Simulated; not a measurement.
CeO2 (fluorite), relaxed and computed with several functionals (plane waves, PAW).

| functional | a (Å) | gap (eV) | ΔH_f (eV/atom) | B₀ by P(V) fit (GPa) | electron conductivity mass (mₑ) |
|---|---|---|---|---|---|
| PBEsol | 5.398 | 1.98 | -3.46 | 192 | 3.1 |
| PBE | 5.464 | 1.89 | -3.41 | 174 | 3.4 |
| LDA | … | … | … | … | … |

Some entries are withheld; supply them.


- LDA, a (Å): 5.359
- LDA, gap (eV): 2.02
- LDA, ΔH_f (eV/atom): -3.58
- LDA, B₀ by P(V) fit (GPa): 206
- LDA, electron conductivity mass (mₑ): 3.0

The 4f shell of Ce⁴⁺ in CeO2 is formally empty. Cerium metal, the reference behind ΔH_f, does hold 4f electrons, and these can settle in a state that is not the lowest. All cells were relaxed under the symmetry of their starts (and spin orders); stability against distortions was not tested throughout. Rows with no word on spin ran without spin polarisation. No Hubbard U is applied. Scalar-relativistic: spin–orbit coupling is off unless named, which matters more the heavier the elements.

Potentials: the later of the program's two PAW sets.

The program is a plane-wave DFT code.

Formation energies count from the lowest solids of the elements computed at the same level, not from gases.
